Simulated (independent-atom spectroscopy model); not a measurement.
# Neutron scattering length density of CaCu₄As₂

Material: CaCu₄As₂, density 6.643 g/cm³ (from a DFT-relaxed cell). Calculated from tabulated bound coherent scattering lengths (real part) and cross sections, with absorption scaled as 1/v; nuclear scattering only.

Wavelength 4 Å.

* Scattering length density: 4.39 × 10⁻⁶ Å⁻²
* Critical q: 0.0149 Å⁻¹
* Absorption coefficient: 0.492 cm⁻¹
* Incoherent coefficient: 0.0214 cm⁻¹
* N × coherent cross section (no crystal structure): 0.393 cm⁻¹
* 1/e length, absorption and incoherent: 19.5 mm
* X-ray scattering length density at Cu Kα (rₑNΣf₁, Henke): 48.9 × 10⁻⁶ Å⁻²
